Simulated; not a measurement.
The end point of a relaxation of Co$_{2}$Si. All values below come from PBE (plane waves to 420 eV, PAW, scalar-relativistic).

```cif
data_Co8Si4
_chemical_formula_sum 'Co8 Si4'
_space_group_name_H-M_alt 'P 1'
_space_group_IT_number 1
_cell_length_a 4.88285
_cell_length_b 3.71124
_cell_length_c 7.04174
_cell_angle_alpha 90.000
_cell_angle_beta 90.000
_cell_angle_gamma 90.000
loop_
_space_group_symop_operation_xyz
  'x, y, z'
loop_
_atom_site_label
_atom_site_type_symbol
_atom_site_fract_x
_atom_site_fract_y
_atom_site_fract_z
_atom_site_occupancy
Co1 Co 0.53639 0.25000 0.78252 1
Co2 Co 0.03639 0.25000 0.71748 1
Co3 Co 0.46361 0.75000 0.21748 1
Co4 Co 0.96361 0.75000 0.28252 1
Co5 Co 0.17329 0.25000 0.06464 1
Co6 Co 0.67329 0.25000 0.43536 1
Co7 Co 0.82671 0.75000 0.93536 1
Co8 Co 0.32671 0.75000 0.56464 1
Si1 Si 0.70257 0.25000 0.10573 1
Si2 Si 0.20257 0.25000 0.39427 1
Si3 Si 0.29743 0.75000 0.89427 1
Si4 Si 0.79743 0.75000 0.60573 1
```

### Question
Find the space group and the Wyckoff positions (tolerance 0.01 Å).

### Answer
Space group Pnma (No. 62); a = 4.883 Å, b = 3.711 Å, c = 7.042 Å, α = β = γ = 90.00°

```tsv
atom	site	symmetry	x	y	z
Co	4c	.m.	0.0364	0.2500	0.7175
Co	4c	.m.	0.1733	0.2500	0.0646
Si	4c	.m.	0.2026	0.2500	0.3943
```

This is the AFLOW prototype A2B_oP12_62_2c_c (C37, as in Co2Si).

### Question
Give the shortest distances between elements (the closest pairs, up to four, under 3.6 Å).

### Answer
Co–Si 2.29 Å; Co–Co 2.48 Å; Si–Si 3.09 Å.

| Property | Result |
|---|---|
| Volume per atom | 10.63 Å³ |
| Density | 7.60 g/cm³ |
| Band gap | zero (metallic) |
| Density of states at the Fermi level | about 0.87 states/eV/atom (0.05 eV Fermi–Dirac broadening, 8×10×6 k-mesh) |
| Magnetic moment | net 0.20 μB/atom, ferromagnetic |

Spin state reached: ferromagnetic (net 0.20 μB/atom), from parallel starting moments; other spin orders were not run from this start.

The run could not lose the symmetry of its start; a randomly shaken copy of 12 atoms returns to this structure.
